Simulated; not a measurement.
Relaxed-ion elastic tensor of B2O3 in space group P3_121 (No. 152; B on 6c, O on 6c, O on 3a) in GPa (Voigt order), plane-wave PAW r²SCAN; density 2.53 g/cm³, 9.13 Å³ per atom.

```tsv
	1	2	3	4	5	6
1	173	45.9	11.0	-13.8	0.0	0.0
2	45.9	173	11.0	13.8	0.0	0.0
3	11.0	11.0	58.6	0.0	0.0	0.0
4	-13.8	13.8	0.0	47.5	0.0	0.0
5	0.0	0.0	0.0	0.0	47.5	-13.8
6	0.0	0.0	0.0	0.0	-13.8	63.5
```

**Question.** Is the crystal mechanically stable?

**Answer.** Yes: the smallest eigenvalue of C is 39.6 GPa.

**Question.** Work out the Voigt, Reuss and Hill averages.

**Answer.** K_V = 60.0, K_R = 43.1, K_H = 51.5; G_V = 54.1, G_R = 46.7, G_H = 50.4 GPa.

**Question.** Give Young's modulus, Poisson's ratio, Pugh's ratio and the universal anisotropy index.

**Answer.** E = 9KG/(3K + G) = 114 GPa; ν = 0.13; K/G = 1.02 (brittle by the Pugh limit of 1.75); A_U = 5G_V/G_R + K_V/K_R − 6 = 1.19.

**Question.** Estimate the sound speeds and the Debye temperature.

**Answer.** v_l = √((K + 4G/3)/ρ) = 6850 m/s, v_t = √(G/ρ) = 4460 m/s, mean 4890 m/s; Θ = (h/k)(3n/4πV)^(1/3) v_m = 697 K.

**Question.** How much does each axis shrink under pressure?

**Answer.** Linear compressibilities β_i = Σ_j S_ij (j = 1 to 3): x 3.8, y 3.8, z 16 per TPa.

The first step of the workflow began from a Materials Project structure, measured or hypothetical; the Crystallography Open Database files this formula in space group No. 152, but the cells were not matched. Whether it is the stable phase at ambient conditions was not checked. The cell was relaxed with r²SCAN under the symmetry of its start; phonons on a q-mesh show no instability.

Potentials: the earlier of the program's two PAW sets.
